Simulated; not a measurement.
Input file for the program:

Input:
```yaml
crystal:
  lattice:
    - [5.9280432332, 0.0, 0.0]
    - [0.0, 5.9280432332, 0.0]
    - [0.0, 0.0, 2.97107502]
  atoms:
    - { symbol: Ru, position: [0.0, 0.0, 0.0] }
    - { symbol: Ru, position: [0.5, 0.5, 0.5] }
    - { symbol: Si, position: [0.280202702, 0.280202702, 0.0] }
    - { symbol: Si, position: [0.719797298, 0.719797298, 0.0] }
    - { symbol: Si, position: [0.219797298, 0.780202702, 0.5] }
    - { symbol: Si, position: [0.780202702, 0.219797298, 0.5] }
kpoints:
  mp_grid: { grid: [5, 5, 9] }
hamiltonian:
  xc: r2scan
  pseudopotentials: { paw: { folder: ./paw }, kind: paw }
scf:
  occupations: { method: gaussian, width: 0.01 }
relax:
  f_tol: 0.002
  max_steps: 60
  cell: { stress_tol: 0.015 }
output: { eigenvalues: true }
```

Output (shortened):

```
Pseudopotential: Ru, paw, valence charge 16
Pseudopotential: Si, paw, valence charge 4
Functional definition: r2SCAN
Crystal: 6 atoms, lattice volume = 104.409 Å³
Basis set: ecut = 500 eV, 2663 PW (Γ), exchange–correlation on 180×180×96 points (64 copies of the dense FFT grid, shifted against one another)
Bands: 30, of which v1, the nominal top of the filled ones, is band 24 counted from 1 (23 counted from 0)
Symmetry: 16 space group operations
Space group: P42/mnm (ITA 136), of the structure as read, at distance tolerance 4.7e-5 Å
k-points: 30 of 225
SCF iter   1: F=—  HF=-14339.960665 eV  |F-HF|=—  |Δ(HF+E_count)|=         —  Δρ=8.09e-2  dr2=6.32e0  dr2_τ=1.39e-1  ethr=3.10e-3  ⟨swp⟩=6.9  Hψ=4257  notcnv=0
preconditioner: auto → Resta (q_TF=auto, 2.397 Å⁻¹)
SCF iter   2: F=—  HF=-14339.090845 eV  |F-HF|=—  |Δ(HF+E_count)|=   8.70e-1  Δρ=3.45e-2  dr2=1.94e0  dr2_τ=2.45e-1  ethr=3.10e-3  ⟨swp⟩=2.9  Hψ=1986  notcnv=0  defer=48
preconditioner: auto → Kerker (q_TF=auto, 2.397 Å⁻¹)
SCF iter   3: F=—  HF=-14338.902702 eV  |F-HF|=—  |Δ(HF+E_count)|=   1.88e-1  Δρ=2.20e-2  dr2=6.73e-1  dr2_τ=1.54e-2  ethr=3.10e-3  ⟨swp⟩=1.8  Hψ=992  notcnv=0  defer=47
SCF iter   4: F=—  HF=-14338.829426 eV  |F-HF|=—  |Δ(HF+E_count)|=   7.33e-2  Δρ=3.97e-3  dr2=2.37e-2  dr2_τ=4.59e-4  ethr=1.40e-3  ⟨swp⟩=2.9  Hψ=1586  notcnv=0  defer=47
SCF iter   5: F=—  HF=-14338.837041 eV  |F-HF|=—  |Δ(HF+E_count)|=   7.62e-3  Δρ=1.21e-3  dr2=2.62e-3  dr2_τ=1.67e-4  ethr=4.94e-5  ⟨swp⟩=2.1  Hψ=1580  notcnv=0  defer=47
SCF iter   6: F=—  HF=-14338.837597 eV  |F-HF|=—  |Δ(HF+E_count)|=   5.56e-4  Δρ=2.53e-4  dr2=8.71e-5  dr2_τ=4.26e-6  ethr=5.46e-6  ⟨swp⟩=2.0  Hψ=1467  notcnv=0  defer=47
SCF iter   7: F=—  HF=-14338.837631 eV  |F-HF|=—  |Δ(HF+E_count)|=   3.38e-5  Δρ=5.70e-5  dr2=3.40e-6  dr2_τ=1.11e-7  ethr=1.81e-7  ⟨swp⟩=2.1  Hψ=1345  notcnv=0  defer=46
SCF iter   8: F=-14338.837634 eV  HF=-14338.837634 eV  |F-HF|=6.71e-8  |Δ(HF+E_count)|=   2.82e-6  Δρ=8.29e-6  dr2=6.45e-8  dr2_τ=7.34e-10  ethr=2.08e-10  ⟨swp⟩=9.7  Hψ=4995  notcnv=0
SCF 1 converged in 8 iterations: F = -14338.837634 eV  dr2 = 6.45e-8
relax step   1: F+E_penalty+E_count = -14338.83763376 eV  Δ(F+E_penalty+E_count) = +0.000e0 eV  max|allowed force component| = 5.217e-4 eV/Å  Δτ_max = 0.0000 Å  P = -0.006 GPa  Ω = 104.409 Å³  (8 SCF iters, dr2 threshold 1.00e-7 eV, accepted)
Crystal: 6 atoms, lattice volume = 104.392 Å³
iter 1 solved again at ethr=5.52e-9 eV; its pass at ethr=3.10e-3 eV (dr2=2.65e-6 eV) is discarded
SCF iter   1: F=—  HF=-14338.837628 eV  |F-HF|=—  |Δ(HF+E_count)|=         —  Δρ=5.87e-5  dr2=3.64e-6  dr2_τ=8.87e-6  ethr=5.52e-9  ⟨swp⟩=3.0  Hψ=4981  notcnv=0
preconditioner: auto → Resta (q_TF=auto, 2.397 Å⁻¹)
SCF iter   2: F=—  HF=-14338.837635 eV  |F-HF|=—  |Δ(HF+E_count)|=   7.36e-6  Δρ=3.18e-5  dr2=8.49e-7  dr2_τ=4.65e-8  ethr=5.52e-9  ⟨swp⟩=2.0  Hψ=1472  notcnv=0
SCF iter   3: F=—  HF=-14338.837635 eV  |F-HF|=—  |Δ(HF+E_count)|=   6.93e-8  Δρ=1.22e-5  dr2=2.90e-7  dr2_τ=3.39e-8  ethr=1.77e-9  ⟨swp⟩=2.6  Hψ=1574  notcnv=0
SCF iter   4: F=—  HF=-14338.837635 eV  |F-HF|=—  |Δ(HF+E_count)|=   2.69e-8  Δρ=4.26e-6  dr2=2.20e-8  dr2_τ=1.45e-9  ethr=6.03e-10  ⟨swp⟩=2.0  Hψ=1266  notcnv=0
SCF iter   5: F=—  HF=-14338.837635 eV  |F-HF|=—  |Δ(HF+E_count)|=  8.68e-10  Δρ=1.54e-6  dr2=3.98e-9  dr2_τ=1.86e-10  ethr=4.58e-11  ⟨swp⟩=2.0  Hψ=1320  notcnv=0
SCF iter   6: F=-14338.837635 eV  HF=-14338.837635 eV  |F-HF|=7.28e-11  |Δ(HF+E_count)|=  8.71e-10  Δρ=4.15e-7  dr2=2.46e-10  dr2_τ=4.22e-12  ethr=7.58e-12  ⟨swp⟩=4.0  Hψ=2935  notcnv=0
SCF 2 converged in 6 iterations: F = -14338.837635 eV  dr2 = 2.46e-10
relax step   2: F+E_penalty+E_count = -14338.83763534 eV  Δ(F+E_penalty+E_count) = -1.579e-6 eV  max|allowed force component| = 1.054e-3 eV/Å  Δτ_max = 0.0003 Å  P = +0.011 GPa  Ω = 104.392 Å³  energy of the carried Pulay correction = +3.320e-6 eV  (6 SCF …
Crystal: 6 atoms, lattice volume = 104.403 Å³
iter 1 solved again at ethr=1.55e-9 eV; its pass at ethr=3.10e-3 eV (dr2=7.44e-7 eV) is discarded
SCF iter   1: F=—  HF=-14338.837635 eV  |F-HF|=—  |Δ(HF+E_count)|=         —  Δρ=3.19e-5  dr2=1.04e-6  dr2_τ=2.82e-6  ethr=1.55e-9  ⟨swp⟩=3.0  Hψ=4901  notcnv=0
preconditioner: auto → Resta (q_TF=auto, 2.397 Å⁻¹)
SCF iter   2: F=—  HF=-14338.837638 eV  |F-HF|=—  |Δ(HF+E_count)|=   2.43e-6  Δρ=1.73e-5  dr2=2.35e-7  dr2_τ=1.32e-8  ethr=1.55e-9  ⟨swp⟩=2.0  Hψ=1472  notcnv=0
SCF iter   3: F=—  HF=-14338.837638 eV  |F-HF|=—  |Δ(HF+E_count)|=   2.63e-8  Δρ=6.06e-6  dr2=7.50e-8  dr2_τ=8.92e-9  ethr=4.90e-10  ⟨swp⟩=2.6  Hψ=1542  notcnv=0
SCF iter   4: F=—  HF=-14338.837638 eV  |F-HF|=—  |Δ(HF+E_count)|=   9.55e-9  Δρ=2.20e-6  dr2=5.56e-9  dr2_τ=4.38e-10  ethr=1.56e-10  ⟨swp⟩=2.0  Hψ=1253  notcnv=0
SCF iter   5: F=—  HF=-14338.837638 eV  |F-HF|=—  |Δ(HF+E_count)|=  1.46e-10  Δρ=7.85e-7  dr2=1.09e-9  dr2_τ=5.25e-11  ethr=1.16e-11  ⟨swp⟩=2.1  Hψ=1351  notcnv=0
SCF iter   6: F=—  HF=-14338.837638 eV  |F-HF|=—  |Δ(HF+E_count)|=  1.60e-10  Δρ=2.38e-7  dr2=8.43e-11  dr2_τ=1.38e-12  ethr=2.26e-12  ⟨swp⟩=2.4  Hψ=1358  notcnv=0
SCF iter   7: F=-14338.837638 eV  HF=-14338.837638 eV  |F-HF|=0.00e0  |Δ(HF+E_count)|=  3.27e-11  Δρ=3.44e-8  dr2=1.43e-12  dr2_τ=3.04e-14  ethr=1.00e-12  ⟨swp⟩=5.0  Hψ=4251  notcnv=0
SCF 3 converged in 7 iterations: F = -14338.837638 eV  dr2 = 1.43e-12
relax step   3: F+E_penalty+E_count = -14338.83763761 eV  Δ(F+E_penalty+E_count) = -3.850e-6 eV  max|allowed force component| = 4.740e-5 eV/Å  Δτ_max = 0.0001 Å  P = +0.000 GPa  Ω = 104.403 Å³  energy of the carried Pulay correction = +1.199e-6 eV  (7 SCF iters, accepted)
Crystal: 6 atoms, lattice volume = 104.403 Å³
iter 1 solved again at ethr=8.10e-8 eV; its pass at ethr=3.10e-3 eV (dr2=3.89e-5 eV) is discarded
SCF iter   1: F=—  HF=-14338.837639 eV  |F-HF|=—  |Δ(HF+E_count)|=         —  Δρ=5.59e-7  dr2=8.31e-11  dr2_τ=2.13e-10  ethr=8.10e-8  ⟨swp⟩=4.2  Hψ=7430  notcnv=0
preconditioner: auto → Resta (q_TF=auto, 2.397 Å⁻¹)
SCF iter   2: F=—  HF=-14338.837639 eV  |F-HF|=—  |Δ(HF+E_count)|=   5.41e-7  Δρ=3.44e-7  dr2=5.37e-11  dr2_τ=3.73e-11  ethr=1.00e-12  ⟨swp⟩=3.4  Hψ=2275  notcnv=0
SCF iter   3: F=—  HF=-14338.837639 eV  |F-HF|=—  |Δ(HF+E_count)|=  1.09e-11  Δρ=2.28e-7  dr2=9.31e-12  dr2_τ=7.48e-12  ethr=1.00e-12  ⟨swp⟩=1.0  Hψ=900  notcnv=0
SCF iter   4: F=-14338.837639 eV  HF=-14338.837639 eV  |F-HF|=0.00e0  |Δ(HF+E_count)|=  2.91e-11  Δρ=4.76e-8  dr2=1.20e-12  dr2_τ=5.63e-13  ethr=1.00e-12  ⟨swp⟩=5.1  Hψ=3689  notcnv=0
SCF 4 converged in 4 iterations: F = -14338.837639 eV  dr2 = 1.20e-12
relax step   4: F+E_penalty+E_count = -14338.83763861 eV  Δ(F+E_penalty+E_count) = -9.972e-7 eV  max|allowed force component| = 4.670e-5 eV/Å  Δτ_max = 0.0000 Å  P = +0.000 GPa  Ω = 104.403 Å³  stress off target by 4.00e-4 GPa  SCF on the basis re-selected at …
basis re-selected at this cell: Δ(F+E_penalty+E_count) = -9.972e-7 eV, ΔP =  0.000 GPa vs the last step
the relaxation is at rest under the 16 symmetry operations that the run kept from its start: a minimum is not shown …
SCF converged after 4 iterations
Stability not checked: this state was not tested for a lower state beside it, because too few of the mixer's solves of this state at the end of the SCF gave a …
Free energy (F): -14338.837639 eV
Harris-Foulkes:  -14338.837639 eV  (|F-HF|=0.00e0)
Internal energy: -14338.837639 eV  (E = F + TS)
E sigma→0 (E₀):  -14338.837639 eV
Fermi energy:    11.355481 eV
--- Per-component energies (eV) ---
  E_band       = -444.257034
  E_kinetic    = 1087.086086
  E_local      = -5044.593668  (includes V_loc(G=0)·N_el)
  E_nonlocal   = 910.048503
  E_hartree    = 1920.760190
  E_xc         = -540.085596
  E_vxc        = -687.240522  (∫ρ·V_xc dr)
  E_paw        = -9112.181892  (= ΣΔE_a)
  E_vpaw       = -595.023067  (= ΣTr[D̂ρ^β])
  E_aug_tail   = 0.001418  (compensation charges beyond the density's cutoff)
  E_vtau       = 43.943917  (kinetic-family band-sum trace: ∫τ·v_τ [+ j·A + Jᵃ·Aᵃ] dr)
  E_ewald      = -3558.945042
  E_core_change = -0.927637  (= ΣΔE_core)
  E_smearing   =  0.000000  (= −TS)
  E_closure    =  0.000000  (closes the sum)
  Σ components = -14338.837639   (vs F -14338.837639, Δ=0.00e0)
  [band-id]    e_kinetic+e_local+e_nonlocal+2·e_hartree+e_vxc+e_vpaw+e_augmentation_tail+e_vtau = -444.256953   (vs E_band -444.257034, Δ=8.08e-5)
--- Forces (eV/Å), atoms counted from 1 ---
  atom   1  Ru     0.00000000     0.00000000     0.00000000
  atom   2  Ru     0.00000000     0.00000000     0.00000000
  atom   3  Si     0.00004670     0.00004670     0.00000000
  atom   4  Si    -0.00004670    -0.00004670     0.00000000
  atom   5  Si    -0.00004670     0.00004670     0.00000000
  atom   6  Si     0.00004670    -0.00004670     0.00000000
  max |Σ_I F_I| component: 3.47e-18 eV/Å
--- Stress (GPa, compression-positive) ---
        0.000400       0.000000       0.000000
        0.000000       0.000400       0.000000
        0.000000       0.000000      -0.000041
  P = ⅓ Tr σ = 0.0003 GPa (0.003 kbar)
--- Band table (eV; the first three rows and the last of 30) ---
  k-point 0: bands = ["-63.8619", "-63.8617", "-33.2362", "-33.2362", "-33.1082", "-33.1082", "-32.9756", "-32.9753", "-0.7037", "2.6836", "2.6836", "2.7306", "4.7293", "4.9452", "6.0906", "7.7041", "7.7689", "8.2939", "8.3899", "8.3899", "8.5075", "8.5075", …
  k-point 1: bands = ["-63.8596", "-63.8595", "-33.2327", "-33.2327", "-33.1055", "-33.1055", "-33.0040", "-33.0037", "-0.4758", "2.7850", "2.7850", "2.9379", "4.9835", "5.1228", "6.2925", "7.6069", "7.6069", "7.7013", "7.8386", "8.3572", "9.0571", "9.0571", …
  k-point 2: bands = ["-63.8540", "-63.8539", "-33.2237", "-33.2237", "-33.0987", "-33.0987", "-33.0753", "-33.0751", "0.1919", "3.0467", "3.0467", "3.5031", "5.6428", "5.7134", "6.7315", "6.8381", "6.8381", "7.4474", "8.0607", "8.5018", "8.9718", "8.9718", …
  k-point 29: bands = ["-63.8434", "-63.8434", "-33.2077", "-33.2075", "-33.2068", "-33.2066", "-33.0859", "-33.0859", "3.0864", "3.2691", "3.7847", "4.1070", "5.5474", "5.7375", "5.8851", "6.2822", "7.3742", "7.8320", "8.2579", "8.3572", "8.5869", "9.0664", …
--- Relaxed structure (3 steps of the walk, 2 accepted, 1 SCFs on fresh bases) ---
  F+E_penalty+E_count = -14338.83763861 eV   max|allowed force component| = 4.670e-5 eV/Å   (the final SCF, on the basis selected at the relaxed cell)
  cell:  # Å, volume = 104.4027 Å³
    - [5.928375198298207, 0.0, 0.0]
    - [0.0, 5.928375198298207, 0.0]
    - [0.0, 0.0, 2.9705737022842746]
  atoms:
    - { symbol: Ru, position: [0.0, 0.0, 0.0] }
    - { symbol: Ru, position: [0.5, 0.5, 0.5] }
    - { symbol: Si, position: [0.2801905545146575, 0.2801905545146575, 0.0] }
    - { symbol: Si, position: [0.7198094454853425, 0.7198094454853425, 0.0] }
    - { symbol: Si, position: [0.2198094454853425, 0.7801905545146575, 0.5] }
    - { symbol: Si, position: [0.7801905545146575, 0.2198094454853425, 0.5] }
```

Cost: about 40 core-seconds (a rough figure) on shared cores.

Space group P4_2/mnm. The start of the workflow was typed in or built on a structure type; neither database checked (COD, Materials Project) lists it. Whether it is the stable phase at ambient conditions was not checked. Symmetry was held in the r²SCAN relaxation; its stability against distortions is not shown here. No spin polarisation was allowed. Scalar-relativistic: spin–orbit coupling is off unless named, which matters more the heavier the elements.

Potentials: the earlier of the program's two PAW sets. The files were generated under PBE; for other functionals the program regenerates the frozen cores, and for LDA and PBEsol the local potential too.

The program is a plane-wave DFT code.
